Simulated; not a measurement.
A run. Input:

Input:
```yaml
crystal:
  lattice:
    - [0.0, 1.9148878821, 1.9148878821]
    - [1.9148878821, 0.0, 1.9148878821]
    - [1.9148878821, 1.9148878821, 0.0]
  atoms:
    - { symbol: Rh, position: [0.0, 0.0, 0.0] }
kpoints:
  mp_grid: { grid: [18, 18, 18] }
basis: { xc_grid: 2 }
hamiltonian:
  xc: pbe
  pseudopotentials: { kind: paw }
scf:
  occupations: { method: gaussian, width: 0.1 }
relax:
  f_tol: 0.002
  max_steps: 60
  cell: { stress_tol: 0.015 }
output: { eigenvalues: true }
```

Output (shortened):

```
Pseudopotential: Rh, paw, valence charge 17
Functional definition: PBE
Crystal: 1 atoms, lattice volume = 14.043 Å³
Basis set: ecut = 420 eV, 283 PW (Γ), exchange–correlation on 40×40×40 points (8 copies of the dense FFT grid, shifted against one another)
Bands: 13, of which v1, the nominal top of the filled ones, is band 9 counted from 1 (8 counted from 0)
Symmetry: 48 space group operations
Space group: Fm-3m (ITA 225), of the structure as read, at distance tolerance 2.4e-5 Å
k-points: 195 of 5832
SCF iter   1: F=—  HF=-6402.892032 eV  |F-HF|=—  |Δ(HF+E_count)|=         —  Δρ=2.62e-3  dr2=2.12e-4  ethr=1.77e-3  ⟨swp⟩=4.9  Hψ=13953  notcnv=0
preconditioner: auto → none
SCF iter   2: F=—  HF=-6402.892147 eV  |F-HF|=—  |Δ(HF+E_count)|=   1.15e-4  Δρ=1.37e-3  dr2=5.14e-5  ethr=1.25e-6  ⟨swp⟩=2.8  Hψ=5852  notcnv=0
SCF iter   3: F=—  HF=-6402.892163 eV  |F-HF|=—  |Δ(HF+E_count)|=   1.62e-5  Δρ=6.26e-4  dr2=1.12e-5  ethr=3.02e-7  ⟨swp⟩=2.0  Hψ=3383  notcnv=0
SCF iter   4: F=—  HF=-6402.892172 eV  |F-HF|=—  |Δ(HF+E_count)|=   8.88e-6  Δρ=6.51e-5  dr2=3.06e-7  ethr=6.61e-8  ⟨swp⟩=2.5  Hψ=3856  notcnv=0
iter 5 did not close the SCF: its close was put off for the readings that it lacked (scf_convergence_deferred on its scf_iter line)
SCF iter   5: F=-6402.892172 eV  HF=-6402.892172 eV  |F-HF|=1.93e-9  |Δ(HF+E_count)|=   1.56e-8  Δρ=9.95e-6  dr2=4.73e-9  ethr=1.80e-9  ⟨swp⟩=2.3  Hψ=3702  notcnv=0
SCF iter   6: F=-6402.892172 eV  HF=-6402.892172 eV  |F-HF|=1.24e-10  |Δ(HF+E_count)|=   1.08e-9  Δρ=1.62e-6  dr2=2.16e-10  ethr=2.78e-11  ⟨swp⟩=2.6  Hψ=8267  notcnv=0
SCF 1 converged in 6 iterations: F = -6402.892172 eV  dr2 = 2.16e-10
relax step   1: F+E_penalty+E_count = -6402.89217188 eV  Δ(F+E_penalty+E_count) = +0.000e0 eV  max|allowed force component| = 0.000e0 eV/Å  Δτ_max = 0.0000 Å  P = +0.032 GPa  Ω = 14.043 Å³  (6 SCF iters, dr2 threshold 1.00e-7 eV, accepted)
Crystal: 1 atoms, lattice volume = 14.046 Å³
iter 1 solved again at ethr=3.36e-10 eV; its pass at ethr=3.10e-3 eV (dr2=5.72e-8 eV) is discarded
SCF iter   1: F=—  HF=-6402.892170 eV  |F-HF|=—  |Δ(HF+E_count)|=         —  Δρ=2.20e-5  dr2=6.07e-8  ethr=3.36e-10  ⟨swp⟩=2.0  Hψ=16415  notcnv=0
preconditioner: auto → none
SCF iter   2: F=—  HF=-6402.892170 eV  |F-HF|=—  |Δ(HF+E_count)|=   4.88e-7  Δρ=1.08e-5  dr2=7.23e-9  ethr=3.36e-10  ⟨swp⟩=2.3  Hψ=3693  notcnv=0
SCF iter   3: F=-6402.892170 eV  HF=-6402.892170 eV  |F-HF|=2.44e-10  |Δ(HF+E_count)|=   1.39e-9  Δρ=4.46e-6  dr2=8.71e-10  ethr=1.53e-11  ⟨swp⟩=4.0  Hψ=8026  notcnv=0
SCF 2 converged in 3 iterations: F = -6402.892170 eV  dr2 = 8.71e-10
relax step   2: F+E_penalty+E_count = -6402.89216969 eV  Δ(F+E_penalty+E_count) = +2.180e-6 eV  max|allowed force component| = 0.000e0 eV/Å  Δτ_max = 0.0000 Å  P = -0.027 GPa  Ω = 14.046 Å³  energy of the carried Pulay correction = -2.229e-6 eV  (3 SCF iters, …
Crystal: 1 atoms, lattice volume = 14.045 Å³
iter 1 solved again at ethr=6.24e-11 eV; its pass at ethr=3.10e-3 eV (dr2=1.06e-8 eV) is discarded
SCF iter   1: F=—  HF=-6402.892171 eV  |F-HF|=—  |Δ(HF+E_count)|=         —  Δρ=9.00e-6  dr2=1.12e-8  ethr=6.24e-11  ⟨swp⟩=2.0  Hψ=16423  notcnv=0
preconditioner: auto → none
SCF iter   2: F=-6402.892171 eV  HF=-6402.892171 eV  |F-HF|=9.42e-10  |Δ(HF+E_count)|=   4.79e-7  Δρ=3.53e-6  dr2=1.15e-9  ethr=1.11e-11  ⟨swp⟩=2.9  Hψ=9374  notcnv=0
SCF 3 converged in 2 iterations: F = -6402.892171 eV  dr2 = 1.15e-9
relax step   3: F+E_penalty+E_count = -6402.89217085 eV  Δ(F+E_penalty+E_count) = -1.152e-6 eV  max|allowed force component| = 0.000e0 eV/Å  Δτ_max = 0.0000 Å  P =  0.000 GPa  Ω = 14.045 Å³  energy of the carried Pulay correction = -1.205e-6 eV  (2 SCF iters, …
Crystal: 1 atoms, lattice volume = 14.045 Å³
iter 1 solved again at ethr=1.87e-8 eV; its pass at ethr=3.10e-3 eV (dr2=3.19e-6 eV) is discarded
SCF iter   1: F=—  HF=-6402.892173 eV  |F-HF|=—  |Δ(HF+E_count)|=         —  Δρ=3.36e-6  dr2=1.07e-9  ethr=1.87e-8  ⟨swp⟩=3.0  Hψ=20813  notcnv=0
preconditioner: auto → none
SCF iter   2: F=—  HF=-6402.892171 eV  |F-HF|=—  |Δ(HF+E_count)|=   2.05e-6  Δρ=9.92e-7  dr2=1.35e-10  ethr=6.31e-12  ⟨swp⟩=2.1  Hψ=4259  notcnv=0
SCF iter   3: F=—  HF=-6402.892171 eV  |F-HF|=—  |Δ(HF+E_count)|=  3.55e-11  Δρ=4.38e-7  dr2=8.95e-12  ethr=7.95e-13 (applied; sched 1.00e-12)  ⟨swp⟩=2.2  Hψ=3445  notcnv=0
SCF iter   4: F=-6402.892171 eV  HF=-6402.892171 eV  |F-HF|=0.00e0  |Δ(HF+E_count)|=  9.09e-13  Δρ=6.98e-8  dr2=1.59e-13  ethr=1.00e-12  ⟨swp⟩=4.4  Hψ=8502  notcnv=0
SCF 4 converged in 4 iterations: F = -6402.892171 eV  dr2 = 1.59e-13
relax step   4: F+E_penalty+E_count = -6402.89217085 eV  Δ(F+E_penalty+E_count) = -5.875e-10 eV  max|allowed force component| = 0.000e0 eV/Å  Δτ_max = 0.0000 Å  P = +0.000 GPa  Ω = 14.045 Å³  stress off target by 1.37e-4 GPa  SCF on the basis re-selected at …
basis re-selected at this cell: Δ(F+E_penalty+E_count) = -5.875e-10 eV, ΔP = +0.000 GPa vs the last step
SCF converged after 4 iterations
Stability not checked: this state was not tested for a lower state beside it, because too few of the mixer's solves of this state at the end of the SCF gave a …
Free energy (F): -6402.892171 eV
Harris-Foulkes:  -6402.892171 eV  (|F-HF|=0.00e0)
Internal energy: -6402.885012 eV  (E = F + TS)
E sigma→0 (E₀):  -6402.888591 eV
Entropy (-TS):   -0.007159 eV (-7.159 meV/atom)
Fermi energy:    21.791011 eV
--- Per-component energies (eV) ---
  E_band       = -94.214709
  E_kinetic    = 572.782305
  E_local      = -1589.228426  (includes V_loc(G=0)·N_el)
  E_nonlocal   = 354.503918
  E_hartree    = 558.550912
  E_xc         = -221.765695
  E_vxc        = -278.388294  (∫ρ·V_xc dr)
  E_paw        = -3586.839685  (= ΣΔE_a)
  E_vpaw       = -270.986925  (= ΣTr[D̂ρ^β])
  E_aug_tail   = 0.000884  (compensation charges beyond the density's cutoff)
  E_ewald      = -2490.889224
  E_smearing   = -0.007159  (= −TS)
  E_closure    = 0.000000  (closes the sum)
  Σ components = -6402.892171   (vs F -6402.892171, Δ=0.00e0)
  [band-id]    e_kinetic+e_local+e_nonlocal+2·e_hartree+e_vxc+e_vpaw+e_augmentation_tail = -94.214714   (vs E_band -94.214709, Δ=-4.54e-6)
--- Forces (eV/Å), atoms counted from 1 ---
  atom   1  Rh     0.00000000     0.00000000     0.00000000
  max |Σ_I F_I| component: 0.0 eV/Å
--- Stress (GPa, compression-positive) ---
        0.000137       0.000000       0.000000
        0.000000       0.000137       0.000000
        0.000000       0.000000       0.000137
  P = ⅓ Tr σ = 0.0001 GPa (0.001 kbar)
--- Band table (eV; the first three rows and the last of 195) ---
  k-point 0: bands = ["-57.0347", "-24.5290", "-24.5290", "-24.5290", "13.9789", "18.8033", "18.8033", "18.8033", "20.8196", "20.8196", "37.6083", "42.8302", "42.8302"]
  k-point 1: bands = ["-57.0316", "-24.5502", "-24.5319", "-24.5319", "14.1010", "18.7500", "18.8509", "18.8509", "20.7934", "20.7934", "37.7795", "42.1749", "43.0037"]
  k-point 2: bands = ["-57.0227", "-24.6110", "-24.5402", "-24.5402", "14.4520", "18.6166", "18.9752", "18.9752", "20.7372", "20.7372", "38.2352", "40.7865", "43.5084"]
  k-point 194: bands = ["-56.8977", "-25.0114", "-24.9434", "-24.7864", "16.8713", "17.6766", "18.5686", "20.6906", "22.7373", "30.4952", "31.9677", "32.8408", "34.2431"]
--- Relaxed structure (3 steps of the walk, 3 accepted, 1 SCFs on fresh bases) ---
  F+E_penalty+E_count = -6402.89217085 eV   max|allowed force component| = 0.000e0 eV/Å   (the final SCF, on the basis selected at the relaxed cell)
  cell:  # Å, volume = 14.0448 Å³
    - [0.0, 1.9149679631554304, 1.9149679631554304]
    - [1.9149679631554304, 0.0, 1.9149679631554304]
    - [1.9149679631554304, 1.9149679631554304, 0.0]
  atoms:
    - { symbol: Rh, position: [0.0, 0.0, 0.0] }
```

Cost: roughly 12 core-seconds on shared cores.

The cell was relaxed with PBE under the symmetry of its start. No spin polarisation was allowed. Scalar-relativistic: spin–orbit coupling is off unless named, which matters more the heavier the elements.

Potentials: the later of the program's two PAW sets.

The program is a plane-wave DFT code.
